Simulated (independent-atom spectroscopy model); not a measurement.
**Electron backscattering and penetration of FeCoP₂O₈**

Material: FeCoP₂O₈, density 3.624 g/cm³ (from a DFT-relaxed cell). Monte Carlo simulation with 6000 electron tracks, free-atom Dirac elastic cross sections and the Joy-Luo stopping power; no straggling, secondaries or channelling.

Beam tilt 0° from the normal.

| beam (keV) | backscatter coefficient | mean exit energy / beam energy | depth holding 99 % of tracks (nm) | median deposition depth (nm) | radius holding 90 % of exits (nm) |
| --- | --- | --- | --- | --- | --- |
| 2 | 0.19 | 0.64 | 55 | 19 | 29 |
| 10 | 0.18 | 0.63 | 740 | 270 | 440 |
| 15 | 0.18 | 0.63 | 1500 | 530 | 870 |

Run: 0.72 s of CPU time on 1 thread of Intel(R) Xeon(R) Processor @ 2.60GHz (shared host), peak memory 0.87 GiB.
